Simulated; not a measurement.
A starting guess for TeMo:

```xyz
2
Lattice="3.0566 0.0000 0.0000 0.0000 3.0566 0.0000 0.0000 0.0000 4.2363" Properties=species:S:1:pos:R:3 pbc="T T T"
Mo     0.0000     0.0000     0.0000
Te     1.5283     1.5283     2.1181
```

What pressure does r²SCAN (plane waves, PAW) find here?

-2.5 GPa.

Cell and atoms are relaxed under the start's symmetry. What changes?

The volume shrinks by 7.4 % and the energy changes by -649 meV/atom; the space group stays P4/mmm, but the cell ends almost cubic, close to the CsCl type (Pm-3m). Structure at the end of this first relaxation, on a coarse k-mesh:
```xyz
2
Lattice="3.3209 0.0000 0.0000 0.0000 3.3209 0.0000 0.0000 0.0000 3.3222" Properties=species:S:1:pos:R:3 pbc="T T T"
Mo     0.0000     0.0000     0.0000
Te     1.6605     1.6605     1.6611
```

The start of the workflow was typed in or built on a structure type; neither database checked (COD, Materials Project) lists it. Whether it is the stable phase at ambient conditions was not checked. The r²SCAN relaxation kept the symmetry of its start; its stability against distortions is not shown here. No spin polarisation was allowed. Spin–orbit coupling is left out wherever it is not named.

Potentials: the later of the program's two PAW sets.
